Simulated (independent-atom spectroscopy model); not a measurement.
Simulated ion backscattering from a thin film (Rutherford cross sections with L'Ecuyer screening, mean atomic weights, no energy loss or resonances); ideal resolution, and atoms about as light as the ion give no peak. Conditions: 0.2 MeV ¹H ions, scattering angle 170°.

Q: Which composition gives this spectrum?

| energy (keV) | relative intensity |
| --- | --- |
| 155.7 | 7.5 |
| 181.0 | 3.9 |
| 186.0 | 24.1 |
| 194.5 | 100.0 |

In this model the signal per atom, relative to the largest, is 0.0186 for the peak at 155.7, 0.116 for the peak at 181.0, 0.181 for the peak at 186.0, 1.00 for the peak at 194.5.

A. CaNdMn₂O₆
B. Ca₃NdMn₄O₁₂
C. CaNd₃Mn₄O₁₂
D. Ca₃NdMn₂O₈

A: C. Assignments: 155.7 O, 181.0 Ca, 186.0 Mn, 194.5 Nd. Intensity over signal per atom gives O 7.5/0.0186 ≈ 400, Ca 3.9/0.116 ≈ 33, Mn 24.1/0.181 ≈ 130, Nd 100.0/1.00 ≈ 100, in the ratio 12 : 1 : 4 : 3.
